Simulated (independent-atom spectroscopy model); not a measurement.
# HfTlCuS₃: electron backscattering and penetration

Material: HfTlCuS₃, density 7.013 g/cm³ (from a DFT-relaxed cell). Monte Carlo simulation with 6000 electron tracks, free-atom Dirac elastic cross sections and the Joy-Luo stopping power; no straggling, secondaries or channelling.

Input settings:

```yaml
task: "sem"
elements: ["Hf", "Tl", "Cu", "S"]
counts: [1, 1, 1, 3]
density: 7.013   # g/cm^3
beam_energy: [5, 20, 30]   # keV
tilt: 30   # deg
```

Beam tilt 30° from the normal.

```
beam (keV)  backscatter coefficient  mean exit energy / beam energy  depth holding 99 % of tracks (nm)  median deposition depth (nm)  radius holding 90 % of exits (nm)
         5                     0.43                            0.74                                160                            45                                 84
        20                     0.45                            0.76                               1400                           390                                730
        30                     0.46                            0.77                               2600                           730                               1400
```

Run: 1.7 s of CPU time on 1 thread of Intel(R) Xeon(R) Processor @ 2.60GHz (shared host), peak memory 0.87 GiB.
